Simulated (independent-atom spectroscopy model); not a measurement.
Simulated ion backscattering from a thin film (Rutherford cross sections with L'Ecuyer screening, mean atomic weights, no energy loss or resonances); ideal resolution, and atoms about as light as the ion give no peak. Conditions: 2.3 MeV ⁴He ions, scattering angle 165°.

Question: Which composition gives this spectrum?

```
energy (keV)  relative intensity
        1196                13.1
        1795                19.9
        2083               100.0
```

In this model the signal per atom, relative to the largest, is 0.0327 for the peak at 1196, 0.199 for the peak at 1795, 1.00 for the peak at 2083.

A. Tb₂MgCu₂
B. Tb₂Mg₃Cu
C. TbMg₄Cu
D. TbMg₂Cu₉

Answer: C. Assignments: 1196 Mg, 1795 Cu, 2083 Tb. Intensity over signal per atom gives Mg 13.1/0.0327 ≈ 400, Cu 19.9/0.199 ≈ 100, Tb 100.0/1.00 ≈ 100, in the ratio 4 : 1 : 1.
